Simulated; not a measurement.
The end point of a relaxation of NbN. These are PBEsol (plane waves to 420 eV, PAW, scalar-relativistic) values and carry that method's errors.

```
CELL_PARAMETERS angstrom
      2.90488     0.00000     0.00000
     -1.45244     2.51570     0.00000
      0.00000     0.00000     5.81635
ATOMIC_POSITIONS crystal
  Nb 0.00000 0.00000 0.00000
  Nb 0.00000 0.00000 0.50000
  N  0.66667 0.33333 0.25000
  N  0.33333 0.66667 0.75000
```

Task: Determine the symmetry and give the standard cell with its independent sites.

Result: Space group P6₃/mmc (No. 194); a = 2.905 Å, b = 2.905 Å, c = 5.816 Å, α = 90.00°, β = 90.00°, γ = 120.00°

| atom | site | symmetry | x | y | z |
|---|---|---|---|---|---|
| Nb | 2a | -3m. | 0.0000 | 0.0000 | 0.0000 |
| N | 2d | -6m2 | 0.6667 | 0.3333 | 0.2500 |

This is the NiAs type.

Task: Give the shortest distances between elements (the closest pairs, up to four, under 3.6 Å).

Result: N–Nb 2.22 Å; Nb–Nb 2.90 Å; N–N 2.90 Å.

| Item | Result |
|---|---|
| Volume per atom | 10.63 Å³ |
| Density | 8.35 g/cm³ |
| Band gap | no gap (metallic) |
| Density of states at the Fermi level | about 0.30 states/eV/atom (0.05 eV Fermi–Dirac broadening, 18×18×8 k-mesh) |

No spin polarisation in the result.

The run could not lose the symmetry of its start.

The first start was generated by placing the elements on the sites of a structure type. A measured structure of NbN has the same space group, P6₃/mmc (No. 194); the sites were not compared with it. Another known form has space group No. 225.
